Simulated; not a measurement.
# Calculated S-33 NMR of the central transition for MoS₂

Cell: a COD entry, taken as it stands.

Space group P6_3/mmc (No. 194); a = 3.1400, c = 12.5300 Å, γ = 120.00°.

| site | Wyckoff | site symmetry | x | y | z |
| --- | --- | --- | --- | --- | --- |
| Mo | 2c | -6m2 | 0.3333 | 0.6667 | 0.2500 |
| S | 4f | 3m. | 0.3333 | 0.6667 | 0.6250 |

One atom of each set is listed.

The numbers come from a DFT calculation (PBE, plane waves and PAW, scalar-relativistic, collinear spin, 420 eV cutoff, Γ-centred 16×16×4 k-points, Fermi–Dirac smearing 0.02 eV). Start moments as typed (μB): 2 on each Mo, none on the rest.

S-33 has I = 3/2 and Q = -69.40 mb (Pyykkö 2018); at 23.5 T its Larmor frequency is ν₀ = 76.9 MHz. Only the quadrupole interaction is simulated: positions count from each site's isotropic chemical shift, and shift anisotropy, dipolar and J coupling are left out.

Q: What does the S-33 spectrum (static powder) show for each site?

A: 

```csv
site,first shell,C_Q (MHz),η,P_Q (MHz),δ_QIS (ppm),breadth (kHz)
S,3 Mo at 2.40 Å,8.89,0.00,8.89,-334,134
```

δ_QIS = −(ν_Q²/30ν₀²)[I(I+1) − 3/4](1 + η²/3) × 10⁶ ppm with ν_Q = 3|C_Q|/[2I(2I−1)]; it falls as 1/B₀² in ppm, and the breadth as 1/B₀ in kHz.

An axis of threefold or higher order runs through S, so V_zz lies along it and η is zero.

At this cell the principal stresses reach 5 GPa in size with PBE, which can matter for small gradients. Without spin–orbit coupling (the program notes it for Mo) the gradients can shift by some per cent, and by up to a factor of two, as the program warns. The start moments die out, and the run ends without spin.

The run behind this (6 atoms in its input) took 16 s on one thread of AMD EPYC 9R45 (Zen 5), with a peak memory of 0.8 GiB. The command was `dft run input.yaml --threads 1 --pin off --max-ram 3072MiB --backend cpu --events-out ev --progress --plain --runs-dir out`. The host was shared, and the program was a development build.
